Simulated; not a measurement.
Input file for the unnamed code:

Unnamed-code input:
```yaml
crystal:
  lattice:
    - [4.7497302661, 0.0, 0.0]
    - [0.0, 4.7497302661, 0.0]
    - [0.0, 0.0, 4.7497302661]
  atoms:
    - { symbol: Lu, position: [0.5, 0.0, 0.5] }
    - { symbol: Lu, position: [0.0, 0.5, 0.5] }
    - { symbol: Lu, position: [0.5, 0.5, 0.0] }
    - { symbol: Tl, position: [0.0, 0.0, 0.0] }
    - { symbol: C, position: [0.5, 0.5, 0.5] }
kpoints:
  mp_grid: { grid: [9, 9, 9] }
  band_path:
    path:
      - [[0.0, 0.0, 0.0], [0.0, 0.5, 0.0], [0.5, 0.5, 0.0], [0.0, 0.0, 0.0], [0.5, 0.5, 0.5], [0.0, 0.5, 0.0]]  # Γ-X-M-Γ-R-X
      - [[0.5, 0.5, 0.5], [0.5, 0.5, 0.0]]  # R-M
    npoints: 18
hamiltonian:
  xc: r2scan
  pseudopotentials: { kind: paw }
scf:
  n_extra_bands: 10
  convergence: { dr2_threshold: 0.0000000001 }
  occupations: { method: gaussian, width: 0.05 }
checkpoint: { write: metal.run }
output:
  forces: true
  stress: true
  eigenvalues: true
  cutoff_correction: 700 eV
  dos:
    e_range: [-15.0, 12.0]
    de: 0.05
    nscf_kmesh: { grid: [13, 13, 13] }
    projected: { site_lists: { cell: [C, Lu, Tl] } }
```

Output (shortened):

```
Lu: projections on atomic orbitals take those of the free atom [Kr 4d10] 4f14 5s2 5p6 5d1 6s2, of charge +0.00 (hamiltonian.pseudopotentials.projection_atoms) …
Pseudopotentials: kind: paw
Pseudopotential: Lu, paw, valence charge 25
Pseudopotential: Tl, paw, valence charge 13
Pseudopotential: C, paw, valence charge 4
Functional definition: r2SCAN
Crystal: 5 atoms, lattice volume = 107.154 Å³
Basis set: ecut = 500 eV, 2721 PW (Γ), exchange–correlation on 144×144×144 points (64 copies of the dense FFT grid, shifted against one another)
Bands: 56, of which v1, the nominal top of the filled ones, is band 46 counted from 1 (45 counted from 0)
Symmetry: 48 space group operations
Space group: Pm-3m (ITA 221), of the structure as read, at distance tolerance 4.7e-5 Å
k-points: 35 of 729
PAW frozen core: Lu, regenerated for the run's functional
PAW frozen core: Tl, regenerated for the run's functional
PAW frozen core: C, regenerated for the run's functional
Initial wavefunctions: pseudopotential atomic-orbital guess
Eigensolver: davidson
Functional: x = r2scan, c = r2scan; τ floored in thin density (d = 2e-4 eV/Å³)
SCF iter   1: F=—  HF=-55944.624761 eV  |F-HF|=—  |Δ(HF+E_count)|=         —  Δρ=1.12e-2  dr2=1.07e-1  dr2_τ=1.79e-1  ethr=1.77e-3  ⟨swp⟩=5.4  Hψ=7884  notcnv=0  defer=4
all-band conjugate gradients solve this SCF's bands
preconditioner: auto → Resta (q_TF=auto, 2.660 Å⁻¹)
SCF iter   2: F=—  HF=-55944.684088 eV  |F-HF|=—  |Δ(HF+E_count)|=   5.93e-2  Δρ=7.63e-3  dr2=5.40e-2  dr2_τ=1.01e-2  ethr=1.16e-4  ⟨swp⟩=3.5  Hψ=5968  notcnv=0  defer=135
SCF iter   3: F=—  HF=-55944.643677 eV  |F-HF|=—  |Δ(HF+E_count)|=   4.04e-2  Δρ=4.11e-3  dr2=1.78e-2  dr2_τ=8.30e-4  ethr=5.87e-5  ⟨swp⟩=3.0  Hψ=4321  notcnv=0  defer=135
SCF iter   4: F=—  HF=-55944.643626 eV  |F-HF|=—  |Δ(HF+E_count)|=   5.10e-5  Δρ=9.97e-4  dr2=1.43e-3  dr2_τ=1.31e-4  ethr=1.93e-5  ⟨swp⟩=2.0  Hψ=3052  notcnv=0  defer=135
SCF iter   5: F=—  HF=-55944.643539 eV  |F-HF|=—  |Δ(HF+E_count)|=   8.61e-5  Δρ=4.12e-4  dr2=2.53e-4  dr2_τ=4.31e-5  ethr=1.55e-6  ⟨swp⟩=2.0  Hψ=2870  notcnv=0  defer=135
SCF iter   6: F=—  HF=-55944.643531 eV  |F-HF|=—  |Δ(HF+E_count)|=   8.41e-6  Δρ=9.69e-5  dr2=1.10e-5  dr2_τ=9.29e-7  ethr=2.75e-7  ⟨swp⟩=2.0  Hψ=3002  notcnv=0  defer=135
SCF iter   7: F=—  HF=-55944.643537 eV  |F-HF|=—  |Δ(HF+E_count)|=   5.93e-6  Δρ=2.16e-5  dr2=3.60e-7  dr2_τ=1.88e-8  ethr=1.19e-8  ⟨swp⟩=2.0  Hψ=3419  notcnv=0  defer=135
SCF iter   8: F=—  HF=-55944.643535 eV  |F-HF|=—  |Δ(HF+E_count)|=   1.46e-6  Δρ=5.42e-6  dr2=3.27e-8  dr2_τ=1.50e-9  ethr=3.92e-10  ⟨swp⟩=2.0  Hψ=3354  notcnv=0  defer=135
SCF iter  12: F=-55944.643536 eV  HF=-55944.643536 eV  |F-HF|=7.28e-12  |Δ(HF+E_count)|=    0.00e0  Δρ=1.04e-7  dr2=1.20e-11  dr2_τ=7.94e-13  ethr=1.00e-12  ⟨swp⟩=5.0  Hψ=8352  notcnv=0
SCF 1 converged in 12 iterations: F = -55944.643536 eV  dr2 = 1.20e-11
NSCF: frozen V_eff on 110 k-points
NSCF: frozen V_eff on 84 k-points
SCF converged after 12 iterations
Free energy (F): -55944.643536 eV
Harris-Foulkes:  -55944.643536 eV  (|F-HF|=7.28e-12)
Internal energy: -55944.642703 eV  (E = F + TS)
E sigma→0 (E₀):  -55944.643119 eV
Entropy (-TS):   -0.000832 eV (-0.166 meV/atom)
Estimated correction to a cutoff of 700 eV: -0.008095 eV
Fermi energy:    14.603092 eV
--- Per-component energies (eV) ---
  E_band       = 128.948352
  E_kinetic    = 1687.626941
  E_local      = -21075.480170  (includes V_loc(G=0)·N_el)
  E_nonlocal   = 2049.739684
  E_hartree    = 8854.574489
  E_xc         = -911.173076
  E_vxc        = -1101.358906  (∫ρ·V_xc dr)
  E_paw        = -32446.335557  (= ΣΔE_a)
  E_vpaw       = 795.940072  (= ΣTr[D̂ρ^β])
  E_aug_tail   = 0.000062  (compensation charges beyond the density's cutoff)
  E_vtau       = 63.332136  (kinetic-family band-sum trace: ∫τ·v_τ [+ j·A + Jᵃ·Aᵃ] dr)
  E_ewald      = -14106.642632
  E_core_change = 3.047556  (= ΣΔE_core)
  E_smearing   = -0.000832  (= −TS)
  E_closure    =  0.000000  (closes the sum)
  Σ components = -55944.643536   (vs F -55944.643536, Δ=0.00e0)
  [band-id]    e_kinetic+e_local+e_nonlocal+2·e_hartree+e_vxc+e_vpaw+e_augmentation_tail+e_vtau = 128.948797   (vs E_band 128.948352, Δ=4.45e-4)
--- Forces (eV/Å), atoms counted from 1 ---
  atom   1  Lu     0.00000000     0.00000000     0.00000000
  atom   2  Lu     0.00000000     0.00000000     0.00000000
  atom   3  Lu     0.00000000     0.00000000     0.00000000
  atom   4  Tl     0.00000000     0.00000000     0.00000000
  atom   5  C      0.00000000     0.00000000     0.00000000
  max |Σ_I F_I| component: 0.0 eV/Å
--- Stress (GPa, compression-positive) ---
        0.002227       0.000000       0.000000
        0.000000       0.002227       0.000000
        0.000000       0.000000       0.002227
  P = ⅓ Tr σ = 0.0022 GPa (0.022 kbar)
  The stress holds the Pulay correction. Without it, at fixed plane waves, as pw.x and ABINIT print it: P = -0.0320 GPa
  The stress includes an estimate of the error left by incomplete SCF convergence (largest component -0.0001 GPa).
--- Band table (eV; the first three rows and the last of 35) ---
  k-point 0: bands = ["-42.9997", "-42.9534", "-42.9534", "-13.2898", "-13.2898", "-13.2898", "-13.0798", "-13.0798", "-13.0798", "-12.7755", "-12.7755", "-12.7755", "3.1887", "3.1887", "3.2075", "3.2075", "3.2075", "3.2266", "6.7420", "9.7780", "9.7780", "9.7780", "9.7946", "9.7946", "9.7946", "9.8142", "9.8221", "9.8221", "9.8221", "9.8753", "9.8753", "9.8753", "9.9114", "9.9114", "9.9343", "9.9343", "9.9343", "9.9473", "9.9473", "9.9473", "13.6538", "13.6538", "13.6538", "14.1439", "14.1439", "14.7791", "14.7791", "14.7791", "16.6346", "16.6346", "16.6346", "17.8665", "18.8617", "18.8617", "18.8617", "20.2728"]
  k-point 1: bands = ["-42.9985", "-42.9546", "-42.9534", "-13.2824", "-13.2824", "-13.2801", "-13.0823", "-13.0823", "-13.0809", "-12.7903", "-12.7809", "-12.7809", "3.1925", "3.1968", "3.2080", "3.2106", "3.2106", "3.3063", "6.8095", "9.7778", "9.7805", "9.7805", "9.7915", "9.7976", "9.7976", "9.8165", "9.8219", "9.8219", "9.8227", "9.8737", "9.8748", "9.8748", "9.9082", "9.9114", "9.9337", "9.9337", "9.9371", "9.9453", "9.9453", "9.9461", "13.0594", "13.6021", "13.6021", "14.2625", "14.2662", "14.6342", "14.6342", "14.8150", "16.0354", "16.8462", "16.8462", "18.5608", "18.7304", "19.0413", "19.0413", "20.2643"]
  k-point 2: bands = ["-42.9950", "-42.9581", "-42.9533", "-13.2619", "-13.2619", "-13.2526", "-13.0900", "-13.0900", "-13.0836", "-12.8309", "-12.7949", "-12.7949", "3.2020", "3.2094", "3.2172", "3.2183", "3.2183", "3.5214", "6.9922", "9.7724", "9.7873", "9.7873", "9.7876", "9.8059", "9.8059", "9.8213", "9.8213", "9.8230", "9.8242", "9.8700", "9.8737", "9.8737", "9.8994", "9.9114", "9.9309", "9.9309", "9.9411", "9.9411", "9.9431", "9.9442", "12.1728", "13.4816", "13.4816", "13.6469", "14.3435", "14.3435", "14.6062", "14.9130", "15.8945", "17.3337", "17.3337", "18.4112", "18.9806", "19.5019", "19.5019", "20.0990"]
  k-point 34: bands = ["-42.9696", "-42.9682", "-42.9682", "-13.3957", "-13.3056", "-13.3040", "-13.3040", "-12.9454", "-12.9454", "-12.9434", "-12.6861", "-12.6861", "3.1788", "3.1792", "3.1792", "3.2918", "3.2918", "5.4595", "7.9239", "9.7875", "9.7875", "9.7879", "9.8319", "9.8319", "9.8325", "9.8392", "9.8392", "9.8488", "9.8534", "9.8534", "9.8845", "9.8885", "9.8885", "9.9360", "9.9459", "9.9459", "9.9650", "9.9650", "9.9672", "9.9912", "10.4376", "10.4376", "10.4656", "13.4357", "13.5170", "13.5170", "16.4396", "16.4396", "16.4688", "17.1391", "17.1391", "17.2769", "19.2993", "19.5562", "19.5562", "21.4494"]
  band table: 56 of 56 bands, residual norms ≤ 1.0e-3 eV
```

Cost: about 100 core-seconds (a rough figure) on shared cores.

The workflow started from a Materials Project entry (that database holds measured and hypothetical structures alike); the Crystallography Open Database copy checked does not list it. Its standing as an ambient phase is unchecked. Symmetry was held in the r²SCAN relaxation; its stability against distortions is not shown here. Spin–orbit coupling is left out wherever it is not named.

Potentials: the later of the program's two PAW sets.

The unnamed code is a plane-wave DFT program.
